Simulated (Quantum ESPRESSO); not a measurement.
Band energies of SrAlGeH

```
SrAlGeH
1.0
    4.23228     0.00000     0.00000
   -2.11614     3.66526     0.00000
    0.00000     0.00000     4.82418
H Al Ge Sr
1 1 1 1
Cartesian
  0.00000   0.00000   0.47751
  0.00000   0.00000   2.23195
  2.11614   1.22175   2.71085
  0.00000   2.44351   0.02716
```

PBE (pw.x of Quantum ESPRESSO, ONCV potentials, scalar-relativistic); path ΓMKΓALHA,LM,KH; energies in eV from the valence-band maximum.

| k (1/Å) | point | band 10 | band 11 | band 12 | band 13 | band 14 | band 15 | band 16 | band 17 |
|---|---|---|---|---|---|---|---|---|---|
| 0.00 | Γ | -10.03 | -4.62 | -1.40 | -0.73 | -0.73 | 1.30 | 3.12 | 3.12 |
| 0.54 |  | -9.05 | -5.55 | -2.85 | -1.36 | -0.99 | 1.09 | 2.54 | 3.28 |
| 0.86 | M | -8.23 | -6.52 | -3.21 | -1.58 | -0.70 | 0.65 | 2.35 | 2.97 |
| 1.10 |  | -8.11 | -6.44 | -3.37 | -2.40 | -0.68 | 1.15 | 2.50 | 3.25 |
| 1.35 | K | -7.93 | -6.40 | -3.78 | -2.64 | -0.71 | 1.08 | 2.91 | 3.89 |
| 1.68 |  | -8.63 | -5.87 | -3.04 | -2.43 | -0.81 | 1.67 | 2.38 | 3.15 |
| 2.23 |  | -9.98 | -4.64 | -1.38 | -1.01 | -0.78 | 1.59 | 2.88 | 3.17 |
| 2.34 | Γ | -10.03 | -4.62 | -1.40 | -0.73 | -0.73 | 1.30 | 3.12 | 3.12 |
| 2.78 |  | -9.57 | -5.76 | -0.42 | -0.42 | -0.40 | 1.69 | 2.02 | 2.02 |
| 2.99 | A | -9.37 | -6.12 | -0.29 | -0.29 | 0.00 | 1.55 | 1.83 | 1.83 |
| 3.31 |  | -9.14 | -5.80 | -2.44 | -1.06 | -0.73 | 1.63 | 2.83 | 3.15 |
| 3.85 | L | -8.30 | -5.81 | -4.20 | -1.95 | -1.61 | 1.37 | 3.51 | 4.90 |
| 4.34 | H | -8.00 | -6.12 | -4.01 | -3.01 | -1.28 | 2.33 | 4.03 | 5.15 |
| 4.84 |  | -8.84 | -5.55 | -3.48 | -1.92 | -1.11 | 2.30 | 3.43 | 3.55 |
| 5.33 | A | -9.37 | -6.12 | -0.29 | -0.29 | 0.00 | 1.55 | 1.83 | 1.83 |
| 5.33 | L | -8.30 | -5.81 | -4.20 | -1.95 | -1.61 | 1.37 | 3.51 | 4.90 |
| 5.71 |  | -8.26 | -6.30 | -3.55 | -1.74 | -1.04 | 0.66 | 2.77 | 3.72 |
| 5.99 | M | -8.23 | -6.52 | -3.21 | -1.58 | -0.70 | 0.65 | 2.35 | 2.97 |
| 5.99 | K | -7.93 | -6.40 | -3.78 | -2.64 | -0.71 | 1.08 | 2.91 | 3.89 |
| 6.09 |  | -7.94 | -6.38 | -3.74 | -2.76 | -0.76 | 1.29 | 3.04 | 3.94 |
| 6.64 | H | -8.00 | -6.12 | -4.01 | -3.01 | -1.28 | 2.33 | 4.03 | 5.15 |

The PBE gap is 0.58 eV; at least one edge lies off the plotted path, at a point of the SCF mesh. The smallest direct gap is 1.35 eV.

Spin-orbit splittings are left out.

Geometry relaxed with PBEsol.

The structure is a Materials Project entry; no match was found in the copy of COD used, and its stability was not checked.
